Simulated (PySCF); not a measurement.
**What different calculations give for CH4Be (SMILES [BeH][CH3])**

**Molecular properties.** Dipole moment: 0.57 D (B3LYP/def2-TZVPD, PySCF) [1]. Dipole moment: 0.56 D (CAM-B3LYP/def2-TZVPD, PySCF) [1]. Highest occupied level: -8.18 eV (B3LYP/def2-TZVPD, PySCF) [1]. Highest occupied level: -9.84 eV (CAM-B3LYP/def2-TZVPD, PySCF) [1]. Mean static polarisability: 31.8 bohr³ (B3LYP/def2-TZVPD, PySCF) [1]. Mean static polarisability: 31.3 bohr³ (CAM-B3LYP/def2-TZVPD, PySCF) [1]. Orbital gap: 7.66 eV (B3LYP/def2-TZVPD, PySCF) [1]. Orbital gap: 10.27 eV (CAM-B3LYP/def2-TZVPD, PySCF) [1].

[1] gas phase, geometry PBE0-D3(BJ)/def2-TZVPD.

Levels differ between rows, so values are not all on one footing.
